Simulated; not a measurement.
**Question.** Each is relaxed and computed with PBE in a plane-wave PAW code. Which is the only one with a gap?
A) HfGe2, P6/mmm (Hf on 1a, Ge on 2d)
B) HfSi2, P6/mmm (Hf on 1a, Si on 2d)
C) HfB2, MoSi2 or CaC2 type
D) SrHfN2, Pna2_1 (Sr on 4a, Hf on 4a, N on 4a, N on 4a)

**Answer.** D, SrHfN2, Pna2_1 (Sr on 4a, Hf on 4a, N on 4a, N on 4a). SrHfN2: gap 2.12 eV (direct); HfSi2: metal; HfB2: metal; HfGe2: metal. Constructed cells (a structure type filled with these elements, in neither database checked): HfSi2, P6/mmm (Hf on 1a, Si on 2d); HfB2, MoSi2 or CaC2 type; HfGe2, P6/mmm (Hf on 1a, Ge on 2d). Typed or built starts, not in the databases checked: SrHfN2, Pna2_1 (Sr on 4a, Hf on 4a, N on 4a, N on 4a). All cells were relaxed under the symmetry of their starts (and spin orders); stability against distortions was not tested throughout. Rows with no word on spin ran without spin polarisation. Scalar-relativistic: spin–orbit coupling is off unless named, which matters more the heavier the elements.

Potentials: the earlier of the program's two PAW sets.
